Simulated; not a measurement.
Computed with DFT PBE, scalar-relativistic, plane waves, PAW. Settings: cutoff 420 eV, Γ-centred meshes spaced at most about 0.3 Å⁻¹, and about 0.25 Å⁻¹ or finer for metals (2π included), Gaussian smearing. Spin is collinear.

Temperature and zero-point effects are left out.

Compare these two cells of Fe5Pt, each relaxed at this level.

A. (parallel moments up to 2.6 μB)

```yaml
crystal:
  lattice:
    - [2.89134, 0.00000, 0.00000]
    - [0.00000, 2.89134, 0.00000]
    - [0.00000, 0.00000, 8.98397]
  atoms:
    - { symbol: Fe, position: [0.50000, 0.50000, 0.18796] }
    - { symbol: Fe, position: [0.00000, 0.00000, 0.34178] }
    - { symbol: Fe, position: [0.50000, 0.50000, 0.50000] }
    - { symbol: Fe, position: [0.00000, 0.00000, 0.65822] }
    - { symbol: Fe, position: [0.50000, 0.50000, 0.81204] }
    - { symbol: Pt, position: [0.00000, 0.00000, 0.00000] }
```

B. (parallel moments up to 2.7 μB)

```yaml
crystal:
  lattice:
    - [2.68630, 0.00000, 0.00000]
    - [-1.34315, 2.32641, 0.00000]
    - [0.00000, 0.00000, 12.34414]
  atoms:
    - { symbol: Fe, position: [0.33333, 0.66667, 0.82139] }
    - { symbol: Fe, position: [0.66667, 0.33333, 0.65890] }
    - { symbol: Fe, position: [0.00000, 0.00000, 0.50000] }
    - { symbol: Fe, position: [0.33333, 0.66667, 0.34110] }
    - { symbol: Fe, position: [0.66667, 0.33333, 0.17861] }
    - { symbol: Pt, position: [0.00000, 0.00000, 0.00000] }
```

Question: Which form is favoured at zero pressure, and by what margin per atom?

Answer: A is lower, by 124 meV/atom. A has Fe and Pt ordered on bcc sites, space group P4/mmm (No. 123), 12.5 Å³/atom and no gap on its mesh; B has Fe and Pt ordered on fcc sites, space group P-3m1 (No. 164), 12.9 Å³/atom and no gap. Counting all near atoms (those within 1.25 times the shortest distance at each site; a plus sign parts nearer from farther groups; a slash parts the counts of unlike sites), A has Fe 13/8+6, Pt 14 and B has Fe 12, Pt 12. In A, Fe on a site of symmetry 4mm is surrounded by 4 Fe at 2.47 Å, 4 Pt at 2.65 Å and 5 Fe at 2.80–2.89 Å; around Fe on a second site of symmetry 4mm lie 8 Fe at 2.47–2.49 Å, 5 Fe at 2.84–2.89 Å and 1 Pt at 3.07 Å; Pt is surrounded by 8 Fe at 2.65 Å, 4 Pt at 2.89 Å and 2 Fe at 3.07 Å; 1 more site not described. In B, around Fe on a site of symmetry 3m lie 9 Fe at 2.54–2.69 Å and 3 Pt at 2.70 Å; around Fe on a second site of symmetry 3m lie 6 Fe at 2.50–2.54 Å and 6 Fe at 2.69 Å; Pt is surrounded by 6 Pt at 2.69 Å and 6 Fe at 2.70 Å; 1 more site not described. Both come from invented guesses. Checks on A: no imaginary mode at Γ (other wave vectors untested).

Spin–orbit coupling, which can matter for Pt, is left out. Another magnetic order may lie lower. Cells relaxed within their symmetry can be saddle points.
